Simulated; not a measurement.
Li:
```cif
data_Li2
_chemical_formula_sum 'Li2'
_space_group_name_H-M_alt 'P 1'
_space_group_IT_number 1
_cell_length_a 3.05302
_cell_length_b 3.05302
_cell_length_c 5.00276
_cell_angle_alpha 90.000
_cell_angle_beta 90.000
_cell_angle_gamma 120.000
loop_
_space_group_symop_operation_xyz
  'x, y, z'
loop_
_atom_site_label
_atom_site_type_symbol
_atom_site_fract_x
_atom_site_fract_y
_atom_site_fract_z
_atom_site_occupancy
Li1 Li 0.33333 0.66667 0.25000 1
Li2 Li 0.66667 0.33333 0.75000 1
```

Relaxed with PBEsol.

### Question
Decompose the optical modes at the zone centre into irreducible representations, and say which are infrared and Raman allowed.

### Answer
Point group 6/mmm: Γ_opt = B1g + E2g. Infrared: none. Raman: E2g.

### Question
Assign frequencies (DFPT, PBEsol (plane waves, PAW)).

### Answer
E2g 121, B1g 319 cm⁻¹.

Subscripts of B labels follow the axes of the standard setting.

Space group P6_3/mmc (hcp (Mg type)). The first step of the workflow began from a Materials Project structure, measured or hypothetical; the Crystallography Open Database files this formula in space group No. 194, but the cells were not matched. It is not the phase usual at ambient conditions (space group No. 229). The cell was relaxed with PBEsol under the symmetry of its start; phonons on a q-mesh show no instability. As this level gives no gap, phonon frequencies hold no LO–TO term and depend on the k-mesh and smearing (Fermi–Dirac, 0.1 eV here).

Potentials: the later of the program's two PAW sets.
